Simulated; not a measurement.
Input:

Input:
```yaml
crystal:
  lattice:
    - [-3.47, 3.47, 4.626]
    - [3.47, -3.47, 4.626]
    - [3.47, 3.47, -4.626]
  atoms:
    - { symbol: Au, position: [0.875, 0.125, 0.75] }
    - { symbol: Au, position: [0.875, 0.625, 0.75] }
    - { symbol: Au, position: [0.375, 0.125, 0.25] }
    - { symbol: Au, position: [0.875, 0.125, 0.25] }
    - { symbol: Br, position: [0.305, 0.305, 0.0] }
    - { symbol: Br, position: [0.055, 0.555, 0.5] }
    - { symbol: Br, position: [0.445, 0.945, 0.5] }
    - { symbol: Br, position: [0.695, 0.695, 0.0] }
kpoints:
  mp_grid: { grid: [5, 5, 5] }
basis: { xc_grid: 2 }
hamiltonian:
  xc: lda
  pseudopotentials: { kind: paw }
scf:
  occupations: { method: gaussian, width: 0.05 }
relax:
  f_tol: 0.02
  max_steps: 150
  cell: {}
output: { eigenvalues: true }
```

Output (shortened):

```
Pseudopotential: Au, paw, valence charge 19
Pseudopotential: Br, paw, valence charge 7
Functional definition: SPW92
Crystal: 8 atoms, lattice volume = 222.805 Å³
Basis set: ecut = 420 eV, 4355 PW (Γ), exchange–correlation on 96×96×96 points (8 copies of the dense FFT grid, shifted against one another)
Bands: 63, of which v1, the nominal top of the filled ones, is band 52 counted from 1 (51 counted from 0)
Symmetry: 16 space group operations
Space group: I41/amd (ITA 141), of the structure as read, at distance tolerance 6.1e-5 Å
k-points: 18 of 125
SCF 1 converged in 7 iterations: F = -62234.856982 eV  dr2 = 1.62e-8
relax step   1: F+E_penalty+E_count = -62234.85698214 eV  Δ(F+E_penalty+E_count) = +0.000e0 eV  max|allowed force component| = 1.541e-1 eV/Å  Δτ_max = 0.0000 Å  P = -1.991 GPa  Ω = 222.805 Å³  (7 SCF iters, dr2 threshold 1.00e-7 eV, accepted)
Crystal: 8 atoms, lattice volume = 202.203 Å³
Basis set: ecut = 420 eV, 3971 PW (Γ), exchange–correlation on 96×96×96 points (8 copies of the dense FFT grid, shifted against one another)
SCF 2 converged in 6 iterations: F = -62234.961417 eV  dr2 = 1.52e-7
relax step   2: F+E_penalty+E_count = -62234.96141728 eV  Δ(F+E_penalty+E_count) = -1.044e-1 eV  max|allowed force component| = 1.342e-1 eV/Å  Δτ_max = 0.0945 Å  P = +0.958 GPa  Ω = 202.203 Å³  energy of the carried Pulay correction = +3.880e-3 eV  (6 SCF …
Crystal: 8 atoms, lattice volume = 207.183 Å³
Basis set: ecut = 420 eV, 4027 PW (Γ), exchange–correlation on 96×96×96 points (8 copies of the dense FFT grid, shifted against one another)
SCF 3 converged in 5 iterations: F = -62234.968408 eV  dr2 = 3.12e-7
relax step   3: F+E_penalty+E_count = -62234.96840785 eV  Δ(F+E_penalty+E_count) = -6.991e-3 eV  max|allowed force component| = 3.062e-3 eV/Å  Δτ_max = 0.0155 Å  P = -0.178 GPa  Ω = 207.183 Å³  energy of the carried Pulay correction = +2.908e-3 eV  (5 SCF …
Crystal: 8 atoms, lattice volume = 206.074 Å³
Basis set: ecut = 420 eV, 3995 PW (Γ), exchange–correlation on 96×96×96 points (8 copies of the dense FFT grid, shifted against one another)
SCF 4 converged in 5 iterations: F = -62234.969597 eV  dr2 = 3.34e-8
relax step   4: F+E_penalty+E_count = -62234.96959730 eV  Δ(F+E_penalty+E_count) = -1.189e-3 eV  max|allowed force component| = 6.035e-4 eV/Å  Δτ_max = 0.0067 Å  P = -0.008 GPa  Ω = 206.074 Å³  energy of the carried Pulay correction = +3.123e-3 eV  (5 SCF …
Crystal: 8 atoms, lattice volume = 205.997 Å³
Basis set: ecut = 420 eV, 4011 PW (Γ), exchange–correlation on 96×96×96 points (8 copies of the dense FFT grid, shifted against one another)
SCF 5 converged in 5 iterations: F = -62234.969672 eV  dr2 = 4.78e-10
relax step   5: F+E_penalty+E_count = -62234.96967163 eV  Δ(F+E_penalty+E_count) = -7.434e-5 eV  max|allowed force component| = 5.538e-3 eV/Å  Δτ_max = 0.0014 Å  P = -0.002 GPa  Ω = 205.997 Å³  energy of the carried Pulay correction = +3.137e-3 eV  (5 SCF …
Crystal: 8 atoms, lattice volume = 205.997 Å³
Basis set: ecut = 420 eV, 4011 PW (Γ), exchange–correlation on 90×90×90 points (8 copies of the dense FFT grid, shifted against one another)
SCF 6 converged in 5 iterations: F = -62234.966269 eV  dr2 = 1.03e-11
relax step   6: F+E_penalty+E_count = -62234.96626899 eV  Δ(F+E_penalty+E_count) = +3.403e-3 eV  max|allowed force component| = 5.312e-3 eV/Å  Δτ_max = 0.0000 Å  P = +0.001 GPa  Ω = 205.997 Å³  stress off target by 2.83e-2 GPa  SCF on the basis re-selected at …
SCF converged after 5 iterations
Stability not checked: this state was not tested for a lower state beside it, because too few of the mixer's solves of this state at the end of the SCF gave a …
Free energy (F): -62234.966269 eV
Harris-Foulkes:  -62234.966269 eV  (|F-HF|=7.28e-12)
Internal energy: -62234.966269 eV  (E = F + TS)
E sigma→0 (E₀):  -62234.966269 eV
Fermi energy:    8.602334 eV
--- Per-component energies (eV) ---
  E_band       = -1684.984075
  E_kinetic    = 2957.805166
  E_local      = -13434.245102  (includes V_loc(G=0)·N_el)
  E_nonlocal   = 615.599520
  E_hartree    = 5605.884587
  E_xc         = -1946.222926
  E_vxc        = -1512.575408  (∫ρ·V_xc dr)
  E_paw        = -46340.788682  (= ΣΔE_a)
  E_vpaw       = -1523.342224  (= ΣTr[D̂ρ^β])
  E_aug_tail   = 0.004915  (compensation charges beyond the density's cutoff)
  E_ewald      = -9695.920662
  E_core_change = 2.916916  (= ΣΔE_core)
  E_smearing   =  0.000000  (= −TS)
  E_closure    = 0.000000  (closes the sum)
  Σ components = -62234.966269   (vs F -62234.966269, Δ=0.00e0)
--- Forces (eV/Å), atoms counted from 1 ---
  atom   1  Au     0.00000000     0.00000000     0.00000000
  atom   2  Au     0.00000000     0.00000000     0.00000000
  atom   3  Au     0.00000000     0.00000000     0.00000000
  atom   4  Au     0.00000000     0.00000000     0.00000000
  atom   5  Br     0.00000000     0.00000000    -0.00531227
  atom   6  Br     0.00000000     0.00000000    -0.00531227
  atom   7  Br     0.00000000     0.00000000     0.00531227
  atom   8  Br     0.00000000     0.00000000     0.00531227
  max |Σ_I F_I| component: 2.34e-17 eV/Å
--- Stress (GPa, compression-positive) ---
        0.015303       0.000000       0.000000
        0.000000       0.015303       0.000000
        0.000000       0.000000      -0.028312
  P = ⅓ Tr σ = 0.0008 GPa (0.008 kbar)
--- Band table (eV; the first three rows and the last of 18) ---
  k-point 0: bands = ["-96.6317", "-96.6310", "-96.6310", "-96.6308", "-48.2942", "-48.2930", "-48.2838", "-48.2838", "-47.8763", "-47.8537", "-47.8537", "-47.8428", "-47.7958", "-47.7887", "-47.7887", "-47.7825", "-8.1982", "-7.7792", "-7.3153", "-7.2583", …
  k-point 1: bands = ["-96.6316", "-96.6311", "-96.6310", "-96.6308", "-48.2932", "-48.2921", "-48.2848", "-48.2846", "-47.8741", "-47.8557", "-47.8525", "-47.8437", "-47.7953", "-47.7895", "-47.7882", "-47.7832", "-8.1172", "-7.7384", "-7.4034", "-7.3190", …
  k-point 2: bands = ["-96.6315", "-96.6313", "-96.6309", "-96.6309", "-48.2906", "-48.2898", "-48.2873", "-48.2869", "-47.8682", "-47.8611", "-47.8496", "-47.8463", "-47.7937", "-47.7916", "-47.7869", "-47.7850", "-7.9021", "-7.6298", "-7.6239", "-7.4649", …
  k-point 17: bands = ["-96.6313", "-96.6312", "-96.6310", "-96.6310", "-48.2936", "-48.2926", "-48.2847", "-48.2838", "-47.8624", "-47.8590", "-47.8523", "-47.8501", "-47.7917", "-47.7901", "-47.7891", "-47.7875", "-7.8305", "-7.7530", "-7.5468", "-7.4909", …
--- Relaxed structure (5 steps of the walk, 5 accepted, 1 SCFs on fresh bases) ---
  F+E_penalty+E_count = -62234.96626899 eV   max|allowed force component| = 5.312e-3 eV/Å   (the final SCF, on the basis selected at the relaxed cell)
  cell:  # Å, volume = 205.9974 Å³
    - [-3.412638899011065, 3.412638899011065, 4.422024692198201]
    - [3.412638899011065, -3.412638899011065, 4.422024692198201]
    - [3.412638899011065, 3.412638899011065, -4.422024692198201]
  atoms:
    - { symbol: Au, position: [0.8749999999999999, 0.12499999999999996, 0.7499999999999998] }
    - { symbol: Au, position: [0.875, 0.625, 0.75] }
    - { symbol: Au, position: [0.375, 0.12500000000000003, 0.25] }
    - { symbol: Au, position: [0.875, 0.12499999999999989, 0.25000000000000006] }
    - { symbol: Br, position: [0.3144100059802664, 0.3144100059802664, 0.0] }
    - { symbol: Br, position: [0.06441000598026649, 0.5644100059802666, 0.5000000000000001] }
    - { symbol: Br, position: [0.4355899940197334, 0.9355899940197333, 0.5] }
    - { symbol: Br, position: [0.6855899940197333, 0.6855899940197333, 0.0] }
```

Cost: about 90 core-seconds (a rough figure) on shared cores.

Space group I4_1/amd. The workflow started from an entry of the Crystallography Open Database (COD), which files this formula under 2 space groups. Its standing as an ambient phase is unchecked. Symmetry was held in the LDA relaxation; whether a distortion lowers the energy is not shown. Scalar-relativistic: spin–orbit coupling is off unless named, which matters more the heavier the elements.

Potentials: the later of the program's two PAW sets.

The program is a plane-wave DFT code.
